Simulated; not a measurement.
## Layered crystals: stiff sheets, soft stacks

A short materials screen. In a layered crystal C₃₃ measures how stiffly the sheets hold together, C₄₄ how easily they slide, and C₁₁/C₃₃ how unlike sound travels along and across them.

The yardstick is MoS2. Hexagonal and trigonal crystals, c along the stacking.

### Data

Computed with a plane-wave PAW program. C₁₁, C₃₃, C₄₄: r²SCAN with a dispersion term, elastic tensor; density: r²SCAN, relaxed cell. The D4 dispersion term is added in values of the rows PbI2, Sb2Te3, TiTe2, TiSe2, MoSe2, TaS2, TiS2, SnSe2, ZrS2, MoS2, SnS2, PtS2.

Definitions used: anisotropy = C₁₁/C₃₃; longitudinal speed in the plane = √(C₁₁/ρ); longitudinal speed along c = √(C₃₃/ρ); transverse speed along c = √(C₄₄/ρ).

```tsv
crystal	C₁₁ (GPa)	C₃₃ (GPa)	C₄₄ (GPa)	density (g/cm³)	C₁₁/C₃₃	in-plane speed (km/s)	cross-plane speed (km/s)	shear speed along c (km/s)
PbI2 (CdI2 type)	26.5	15.2	5.03	5.88	1.7	2.1	1.6	0.92
Sb2Te3 (R-3m)	75.4	30.4	18.4	6.29	2.5	3.5	2.2	1.71
TiTe2 (CdI2 type)	81.5	30.1	14.0	6.08	2.7	3.7	2.2	1.52
TiSe2 (CdI2 type)	116	30.3	11.2	5.10	3.8	4.8	2.4	1.48
MoSe2 (P6₃/mmc)	182	42.3	13.8	6.76	4.3	5.2	2.5	1.43
TaS2 (CdI2 type)	173	39.1	12.1	6.88	4.4	5.0	2.4	1.33
TiS2 (CdI2 type)	156	35.6	11.6	3.18	4.4	7.0	3.3	1.91
SnSe2 (CdI2 type)	110	24.7	8.02	5.76	4.5	4.4	2.1	1.18
ZrS2 (CdI2 type)	140	29.2	7.80	3.71	4.8	6.1	2.8	1.45
MoS2 (P6₃/mmc), reference	230	44.1	14.0	4.88	5.2	6.9	3.0	1.69
SnS2 (CdI2 type)	134	25.1	8.25	4.35	5.3	5.6	2.4	1.38
PtS2 (CdI2 type)	206	21.9	20.8	7.58	9.4	5.2	1.7	1.66
```

Runs started from generated or typed cells of the structure named: PbI2; TiTe2; MoSe2; TaS2; TiS2; SnSe2; ZrS2; MoS2; SnS2; PtS2. Of the phases: 1T-TaS2 is the undistorted cell, without its charge-density wave; TiSe2 is the undistorted cell, without its charge-density wave. Spin–orbit coupling is left out unless named.

### Worked example

For PbI2, step by step:

anisotropy: 26.5/15.2 = 1.7; in-plane speed: √(26.5/5.88) = 2.1 km/s; cross-plane speed: √(15.2/5.88) = 1.6 km/s; shear speed along c: √(5.03/5.88) = 0.92 km/s.

### Result

By anisotropy (highest first): PtS2 (9.4 ± 1.2), SnS2 (5.3 ± 0.65) ≈ MoS2 (5.2 ± 0.64) ≈ ZrS2 (4.8 ± 0.59) ≈ SnSe2 (4.5 ± 0.55) ≈ TaS2 (4.4 ± 0.54) ≈ TiS2 (4.4 ± 0.54) ≈ MoSe2 (4.3 ± 0.53) ≈ TiSe2 (3.8 ± 0.47), TiTe2 (2.7 ± 0.33) ≈ Sb2Te3 (2.5 ± 0.31), PbI2 (1.7 ± 0.21). The ± follows from allowances picked for this note (C₁₁ 5 %, C₃₃ 5 %, 10 % for the model), carried to first order and added in quadrature; ≈ joins neighbours closer than their two ± added in quadrature.

The usual expectation is that C₄₄ rises with C₃₃ (both come from the same contacts between layers). These rows show that weakly (rank correlation 0.41 over 12 rows); without PtS2 it is 0.74.

### Caveats

C₃₃ and C₄₄ depend strongly on the dispersion correction. Where several phases of a formula are at hand, those over 0.1 eV/atom above the lowest were not drawn (by r²SCAN where it compared them, else by the largest value; a layered or molecular lowest phase counts only with a dispersion term); other phases could lie lower still. The rows are a sample and no shortlist: familiar crystals first, some related and some not, whatever their agreement with measurement; tables with many equal figures were not kept. Limits of the draw: C₄₄ over 0.3 GPa; no unfamiliar magnets, and cubic perovskites only if shown or known to be stable. As a rule kept out of such tables: 4f compounds, open-shell compounds run without a Hubbard term, cells found unstable in the tests at hand, cells close to a higher symmetry, and runs set to a pressure or over 12 % in volume from the crystal's fullest run.
